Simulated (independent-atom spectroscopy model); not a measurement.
**Angle-resolved photoemission from 1.4 nm ZnO on Si**

Simulated: angle-resolved photoelectron peak ratio of a uniform film on a substrate, with effective attenuation lengths from TPP-2M inelastic mean free paths (nominal band gaps) corrected for elastic scattering by the single-scattering albedo, Dirac-Hartree-Slater cross sections, magic-angle geometry in the dipole approximation. Angles are from the surface normal. Film ZnO (5.51 g/cm³) on Si (2.33 g/cm³), photon energy 1486.7 eV, peaks Zn 2p3/2 (film) and Si 2s (substrate).

Attenuation lengths: 0.885 nm for the film peak in the film, 2.11 nm for the substrate peak in the film and 2.75 nm in the substrate.

The ratio is R = R∞·[1 − exp(−d/(L_f cos θ))]/exp(−d/(L_s cos θ)), with L_f and L_s the first two lengths and R∞ = 5.202 the ratio of the bulk signals, which holds the third.

| emission angle (°) | film/substrate ratio |
| --- | --- |
| 0 | 8.01 |
| 10 | 8.15 |
| 20 | 8.57 |
| 30 | 9.38 |
| 40 | 10.8 |
| 45 | 11.9 |
| 50 | 13.3 |
| 55 | 15.5 |
